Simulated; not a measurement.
Zone-centre modes in Cs$_{2}$YTlCl$_{6}$

All numbers below come from an electronic-structure code, DFT PBE, scalar-relativistic, plane waves, PAW. Cutoff 420 eV, Γ-centred 4×4×4 k-points, Gaussian smearing of 0.05 eV. Spin–orbit coupling is left out, which can shift energies with elements as heavy as these. No spin polarisation.

Zero of the scan (relaxed at this level; it needn't be the usual structure):

```yaml
crystal:
  lattice:
    - [0.00000, 5.74672, 5.74672]
    - [5.74672, 0.00000, 5.74672]
    - [5.74672, 5.74672, 0.00000]
  atoms:
    - { symbol: Cs, position: [0.75000, 0.75000, 0.75000] }
    - { symbol: Cs, position: [0.25000, 0.25000, 0.25000] }
    - { symbol: Y, position: [0.00000, 0.00000, 0.00000] }
    - { symbol: Tl, position: [0.50000, 0.50000, 0.50000] }
    - { symbol: Cl, position: [0.77033, 0.22967, 0.22967] }
    - { symbol: Cl, position: [0.22967, 0.22967, 0.77033] }
    - { symbol: Cl, position: [0.22967, 0.77033, 0.77033] }
    - { symbol: Cl, position: [0.22967, 0.77033, 0.22967] }
    - { symbol: Cl, position: [0.77033, 0.22967, 0.77033] }
    - { symbol: Cl, position: [0.77033, 0.77033, 0.22967] }
```

Harmonic modes by finite displacements of 0.02 Å, without the LO–TO term.

Q: At this geometry, is the structure stable against these modes?

A: No: 6 modes are unstable, the strongest at 46i cm⁻¹.

Q: List the wavenumbers in cm⁻¹.

A: 46i, 46i, 46i, 10i, 10i, 10i, 0, 0, 0, 14, 14, 14, 43, 43, 43, 51, 51, 51, 102, 102, 102, 121, 121, 121, 213, 213, 230, 230, 230, 271.

Cost: 1 run of about 4.4 core-minutes, on Arm Neoverse N1 (shared hosts).